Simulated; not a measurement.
EuS:
```yaml
crystal:
  lattice:
    - [0.00000, 2.86237, 2.86237]
    - [2.86237, 0.00000, 2.86237]
    - [2.86237, 2.86237, 0.00000]
  atoms:
    - { symbol: Eu, position: [0.00000, 0.00000, 0.00000], spin: 7.0 }
    - { symbol: S, position: [0.50000, 0.50000, 0.50000], spin: -0.1 }
```

Relaxed with PBEsol.

**Question.** Tabulate the valence density and the electron localisation function along the shortest Eu–S contact (2.86 Å), plane-wave PAW PBEsol.

**Answer.** 

```
distance from Eu (Å)  density (e/Å³)   ELF
--------------------  --------------  ----
0.29                           10.91  0.24
0.43                            7.50  0.62
0.57                            4.68  0.78
0.72                            2.72  0.79
0.86                            1.49  0.73
1.00                            0.78  0.55
1.14                            0.42  0.28
1.29                            0.27  0.14
1.43                            0.24  0.17
1.57                            0.28  0.39
1.72                            0.39  0.68
1.86                            0.55  0.81
2.00                            0.79  0.85
2.15                            1.03  0.84
2.29                            1.15  0.74
2.43                            1.00  0.48
2.58                            0.60  0.13
```

The density is the valence pseudo-density with augmentation charge, so density and ELF within about 1 Å of a nucleus are not all-electron values.

Space group Fm-3m (rock salt). Symmetry was held in the PBEsol relaxation. Magnetic state: ferromagnetic, chosen from 3 collinear starts compared on coarse meshes (ties went to the first, and starts can fall back to one state), not a proven ground state. Caveat: open 4f shells can settle in a state that is not the lowest. No Hubbard U is applied. Scalar-relativistic: spin–orbit coupling is off unless named, which matters more the heavier the elements.

Potentials: the later of the program's two PAW sets.
